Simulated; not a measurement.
LaNiO3:
```cif
data_La2Ni2O6
_chemical_formula_sum 'La2 Ni2 O6'
_space_group_name_H-M_alt 'P 1'
_space_group_IT_number 1
_cell_length_a 5.32731
_cell_length_b 5.32731
_cell_length_c 5.32731
_cell_angle_alpha 61.003
_cell_angle_beta 61.003
_cell_angle_gamma 61.003
loop_
_space_group_symop_operation_xyz
  'x, y, z'
loop_
_atom_site_label
_atom_site_type_symbol
_atom_site_fract_x
_atom_site_fract_y
_atom_site_fract_z
_atom_site_occupancy
La1 La 0.25000 0.25000 0.25000 1
La2 La 0.75000 0.75000 0.75000 1
Ni1 Ni 0.00000 0.00000 0.00000 1
Ni2 Ni 0.50000 0.50000 0.50000 1
O1 O 0.79792 0.25000 0.70208 1
O2 O 0.20208 0.75000 0.29792 1
O3 O 0.70208 0.79792 0.25000 1
O4 O 0.29792 0.20208 0.75000 1
O5 O 0.25000 0.70208 0.79792 1
O6 O 0.75000 0.29792 0.20208 1
```

Relaxed with PBEsol.

Question: Which orbitals make up the states near the Fermi level in PBEsol (plane waves, PAW)?

Answer: Within 0.5 eV of the Fermi level: Ni 3d 60 %, O 2p 32 %. Projections are on Löwdin-orthogonalised atomic valence shells; empty p or d shells of many metals are not among them.

Question: Tabulate the density of states.

Answer: States/eV per cell of 10 atoms, in 0.25 eV bins, energy from the Fermi level.

```
E (eV)  total  O 2p  La 4f  Ni 3d
------  -----  ----  -----  -----
-7.85    0.00  0.00   0.00   0.00
-7.60    0.04  0.03   0.00   0.00
-7.35    0.38  0.29   0.01   0.00
-7.10    0.82  0.62   0.02   0.02
-6.85    2.18  1.54   0.03   0.20
-6.60    4.05  2.78   0.03   0.52
-6.35    3.74  2.48   0.02   0.65
-6.10    2.32  1.56   0.02   0.41
-5.85    1.62  1.08   0.01   0.27
-5.60    6.94  3.54   0.02   2.97
-5.35   11.09  6.35   0.04   3.79
-5.10   13.21  9.01   0.08   2.51
-4.85   10.18  7.22   0.10   1.64
-4.60    3.50  2.14   0.03   0.86
-4.35   11.70  6.26   0.06   3.85
-4.10    6.92  3.86   0.08   2.10
-3.85    5.63  3.27   0.09   1.68
-3.60    4.14  2.53   0.08   1.13
-3.35    4.73  3.11   0.09   0.97
-3.10    4.14  2.81   0.08   0.79
-2.85    5.94  4.09   0.14   1.14
-2.60    7.73  5.57   0.21   1.32
-2.35   11.66  8.48   0.28   1.93
-2.10    8.74  6.69   0.24   1.13
-1.85    5.93  4.57   0.12   0.80
-1.60    7.91  5.73   0.12   1.53
-1.35    5.28  2.51   0.06   2.45
-1.10    9.40  2.85   0.09   6.02
-0.85   15.21  4.43   0.13   9.87
-0.60   15.20  4.79   0.13   9.58
-0.35    4.90  1.49   0.03   3.09
-0.10    5.03  1.57   0.03   3.05
0.15     2.69  0.92   0.01   1.55
0.40     2.13  0.79   0.01   1.17
0.65     2.19  0.86   0.01   1.16
0.90     2.06  0.82   0.02   1.07
1.15     2.73  1.15   0.04   1.36
1.40     2.50  1.10   0.04   1.21
1.65     2.05  0.94   0.04   0.96
1.90     2.30  1.10   0.05   1.05
2.15     2.12  1.05   0.05   0.95
2.40     2.07  1.07   0.04   0.90
2.65     0.92  0.49   0.02   0.39
2.90     0.00  0.00   0.00   0.00
3.15     0.04  0.00   0.01   0.00
3.40     0.91  0.03   0.32   0.00
3.65     5.64  0.15   4.13   0.02
3.90    30.79  0.47  28.86   0.09
4.15    59.09  0.88  56.71   0.11
4.40    15.53  0.78  14.34   0.01
4.65     1.11  0.09   0.67   0.00
4.90     1.59  0.16   0.64   0.00
```

Space group R-3c. The first step of the workflow began from a Materials Project structure, measured or hypothetical; the Crystallography Open Database files this formula in space group No. 167, but the cells were not matched. Whether it is the stable phase at ambient conditions was not checked. The cell was relaxed with PBEsol under the symmetry of its start; whether a distortion lowers the energy is not shown. The workflow began spin-polarised and lost its moments. No Hubbard U is applied. The compound may be a true metal, but semilocal functionals without U, or a wrong spin order, can also close a gap. Spin–orbit coupling is left out wherever it is not named.

Potentials: the earlier of the program's two PAW sets. The files were generated under PBE; for other functionals the program regenerates the frozen cores, and for LDA and PBEsol the local potential too.
